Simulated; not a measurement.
With the unnamed program at the HSE06 level (PAW), AgI in the rock salt structure (Fm-3m) relaxes to a = 6.155 Å. Ag has 6 nearest neighbours from 3.08 Å (octahedral); I has 6 nearest neighbours from 3.08 Å (octahedral).

It is gapped at this level: 1.86 eV (indirect). The valence maximum lies at L and the conduction minimum at X (3 equivalent valleys). Gap from HSE06 with spin–orbit coupling: 1.57 eV (at the special points and the edges found without it).

An equation-of-state fit gives a bulk modulus of 34.3 GPa. Bader charges are Ag +0.42, I -0.42 e.

This is a known high-pressure phase of the composition, computed here at zero pressure and temperature. The HSE06 relaxation kept the symmetry of its start; its stability against distortions is not shown here. The run is not spin-polarised. The hybrid was solved on a coarse mesh, the path and, where they were found, the r²SCAN edge points; its band edges are the extreme levels among these. Scalar-relativistic: spin–orbit coupling is off unless named, which matters more the heavier the elements.

Potentials: the earlier of the program's two PAW sets. The files were generated under PBE; for other functionals the program regenerates the frozen cores, and for LDA and PBEsol the local potential too.
